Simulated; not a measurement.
# YMg3: what symmetry allows forces and stress to be

```xyz
4
Lattice="3.2514 0.0000 0.0000 -1.6257 2.8158 0.0000 0.0000 0.0000 10.0893" Properties=species:S:1:pos:R:3 pbc="T T T"
Y     1.6257    0.9386    5.0446
Mg    1.6257    0.9386    0.0000
Mg    0.0000    1.8772    2.1165
Mg    0.0000    1.8772    7.9728
```

Level of theory: DFT PBEsol, scalar-relativistic, plane waves, PAW.

Settings: cutoff 420 eV, Γ-centred mesh 15×15×4 on the computed 4-atom cell, Gaussian smearing of 0.10 eV; no spin polarisation.

This distorted cell has space group P-6m2, with 12 operations.

Problem. Without a calculation: in which directions can each atom feel a force?

Solution. A force must be left unchanged by every operation that keeps its atom in place, so it lies in the space that those operations leave fixed. Atoms that the group maps onto each other feel forces of one size.
```
atom site symmetry operations at the site equivalent to atom allowed force (Cartesian)
  Y1           -6m2                      12                   1                       none
 Mg2           -6m2                      12                   2                       none
 Mg3            3m.                       6                   3   along (0.00, 0.00, 1.00)
 Mg4            3m.                       6                   3   along (0.00, 0.00, 1.00)
```

That leaves 1 independent force component of 12. A relaxation in this cell that keeps the symmetry moves the atoms in these directions alone.

Problem. And the stress tensor?

Solution. It must be invariant under the point group, which leaves 2 independent components: yz, xz, xy vanish; xx = yy.

Problem. Do the computed values obey this?

Solution. Yes. Forces (eV/Å):
```
Y1   0.000  0.000  0.000
Mg2  0.000  0.000  0.000
Mg3  0.000  0.000  1.315
Mg4  0.000  0.000 -1.315
```

Stress (GPa, compression positive, xx yy zz yz xz xy): 3.01 3.01 6.88 0.00 0.00 0.00. The program imposes the same operations on density, forces and stress, so this confirms the analysis and is no independent test of the calculation.

The PBEsol single point behind this (4 atoms in its input) took 13 s of wall time on one thread (processor not recorded). The program was a development build.
